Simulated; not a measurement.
Values for one crystal, relaxed and computed with plane-wave PAW PBE+D3(BJ); other levels are named.

```yaml
volume_per_atom: 30.72 Å³
electronic_character: metallic (no gap)
Pressure derivative B′: 3.4
Bulk modulus (Birch–Murnaghan fit): 36.8 GPa
Density of states at the Fermi level: 1.4 states/eV per atom (mean over ±0.08 eV)
```

**Question.** Which of these materials gives this?
(A) Fe, bcc (W type)
(B) Na, bcc (W type)
(C) Eu, bcc (W type)
(D) Gd, hcp (Mg type)

**Answer.** D, Gd, hcp (Mg type)

Space group P6_3/mmc (hcp (Mg type)). The PBE+D3(BJ) relaxation kept the symmetry of its start, as lowered by the spin order. The final state is antiferromagnetic, chosen from 5 collinear starts compared on coarse meshes (ties went to the first, and starts can fall back to one state), not a proven ground state. Textbook magnetic order: ferromagnetic. Caveat: open 4f shells can settle in a state that is not the lowest. No Hubbard U is applied. The pairwise dispersion correction was not fitted to metals. Spin–orbit coupling is left out wherever it is not named.

Potentials: the later of the program's two PAW sets.
